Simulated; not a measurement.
Relaxed MoSi$_{2}$ (MoSi2 type, space group I4/mmm):

```
MoSi2
1.0
   -1.60850     1.60850     3.93661
    1.60850    -1.60850     3.93661
    1.60850     1.60850    -3.93661
Mo Si
1 2
Cartesian
  0.00000   0.00000   0.00000
  0.00000   0.00000   2.63840
  0.00000   0.00000   5.23481
```

In this cell atom 1 (Mo, nearest neighbour Si at 2.619 Å; its periodic images, 3.2 Å or more away, move with it) is moved by s along Cartesian z, unit vector (0.000, 0.000, 1.000); all other atoms and the cell stay fixed.

These are PBE (plane waves to 420 eV, PAW, scalar-relativistic) values and carry that method's errors. k mesh 16×16×16 (Γ-centred), Fermi-Dirac smearing 0.05 eV. Energies are smeared free energies. With partly filled bands, energies and forces of such displacements shift with the k mesh and the smearing. F∥ is the force on the atom along that direction. MoSi2 is run without spin polarisation. MoSi2 was relaxed with its symmetry unable to fall. The PAW data are the program's earlier set. The zero of ΔE is the undisplaced structure.

```csv
s (Å),F∥ (eV/Å),ΔE (meV/cell)
-0.260,3.482,(withheld)
-0.208,2.711,(withheld)
-0.156,1.991,153
-0.104,1.307,68
-0.052,0.648,(withheld)
0.000,0.000,0
0.052,-0.648,(withheld)
0.104,-1.307,68
0.156,-1.991,153
0.208,-2.711,(withheld)
0.260,-3.482,(withheld)
```

Question: Some entries are withheld; supply them.

Answer: 
- -0.260, ΔE (meV/cell): 436
- -0.208, ΔE (meV/cell): 275
- -0.052, ΔE (meV/cell): 17
- 0.052, ΔE (meV/cell): 17
- 0.208, ΔE (meV/cell): 275
- 0.260, ΔE (meV/cell): 436

(A displaced cell: forces are minus the slopes of the energy, force constants its curvatures, and phonons follow from these.)
